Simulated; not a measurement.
The relaxed structure here is a generated cell of VSi2: the first start was made by placing the elements on the sites of a structure type, and the end was not matched to a known phase here, so it may be hypothetical.

A relaxed structure of VSi2. Space group Pnma (No. 62). The numbers are results of PBE (plane waves to 420 eV, PAW, scalar-relativistic), not measurements.

```cif
data_Si8V4
_chemical_formula_sum 'V4 Si8'
_space_group_name_H-M_alt 'P 1'
_space_group_IT_number 1
_cell_length_a 6.02945
_cell_length_b 3.24686
_cell_length_c 8.35401
_cell_angle_alpha 90.000
_cell_angle_beta 90.000
_cell_angle_gamma 90.000
loop_
_space_group_symop_operation_xyz
  'x, y, z'
loop_
_atom_site_label
_atom_site_type_symbol
_atom_site_fract_x
_atom_site_fract_y
_atom_site_fract_z
_atom_site_occupancy
V1 V 0.25599 0.25000 0.17552 1
V2 V 0.75599 0.25000 0.32448 1
V3 V 0.74401 0.75000 0.82448 1
V4 V 0.24401 0.75000 0.67552 1
Si1 Si 0.13547 0.25000 0.45724 1
Si2 Si 0.63547 0.25000 0.04276 1
Si3 Si 0.86453 0.75000 0.54276 1
Si4 Si 0.36453 0.75000 0.95724 1
Si5 Si 0.06958 0.25000 0.87868 1
Si6 Si 0.56958 0.25000 0.62132 1
Si7 Si 0.93042 0.75000 0.12132 1
Si8 Si 0.43042 0.75000 0.37868 1
```

```yaml
volume_per_atom: 13.63 Å³
band_gap: zero (metallic)
Density of states at the Fermi level: about 0.64 states/eV/atom (0.05 eV Fermi–Dirac broadening, 6×12×5 k-mesh)
magnetic_moment: zero (the starting moments vanished)
shortest_distances: Si–Si 2.41 Å; Si–V 2.46 Å; V–V 3.25 Å
k-mesh: 6×12×5
```

Band energies at high-symmetry points (eV from the Fermi level; labels of this space group; no spin-orbit coupling), from −5 eV up to about 2 eV:

| point | energies |
|---|---|
| Γ | -4.37 -3.54 -3.41 -2.20 -2.13 -2.10 -1.55 -1.34 -1.13 -0.74 -0.54 -0.52 -0.48 -0.39 -0.13 0.03 0.20 0.40 0.58 0.68 0.83 1.25 1.85 |
| X | -4.99 -4.99 -3.66 -3.66 -2.67 -2.67 -2.55 -2.55 -1.51 -1.51 -1.21 -1.21 -1.17 -1.17 -0.49 -0.49 -0.47 -0.47 0.41 0.41 0.81 0.81 1.59 1.59 |
| S | -4.38 -4.38 -4.38 -4.38 -2.64 -2.64 -2.64 -2.64 -1.41 -1.41 -1.41 -1.41 -1.00 -1.00 -1.00 -1.00 -0.67 -0.67 -0.67 -0.67 2.03 2.03 2.03 2.03 |
| Y | -3.36 -3.36 -2.62 -2.62 -1.76 -1.76 -1.57 -1.57 -1.00 -1.00 -0.59 -0.59 -0.55 -0.55 -0.25 -0.25 1.82 1.82 1.97 1.97 |
| Z | -3.94 -3.94 -3.11 -3.11 -1.41 -1.41 -1.23 -1.23 -1.18 -1.18 -0.85 -0.85 -0.29 -0.29 -0.13 -0.13 0.00 0.00 1.08 1.08 1.35 1.35 2.01 2.01 |
| U | -3.77 -3.77 -3.50 -3.50 -1.48 -1.48 -1.34 -1.34 -1.09 -1.09 -0.96 -0.96 -0.86 -0.86 -0.45 -0.45 0.51 0.51 0.75 0.75 1.84 1.84 |
| R | -3.91 -3.91 -3.91 -3.91 -2.82 -2.82 -2.82 -2.82 -1.89 -1.89 -1.89 -1.89 -1.13 -1.13 -1.13 -1.13 -0.51 -0.51 -0.51 -0.51 |
| T | -3.16 -3.16 -2.57 -2.57 -2.46 -2.46 -1.88 -1.88 -1.13 -1.13 -0.52 -0.52 -0.20 -0.20 0.00 0.00 1.67 1.67 |

No spin polarisation in the result: the starting moments vanished.

The run could not lose the symmetry of its start, so the end can be a saddle point.
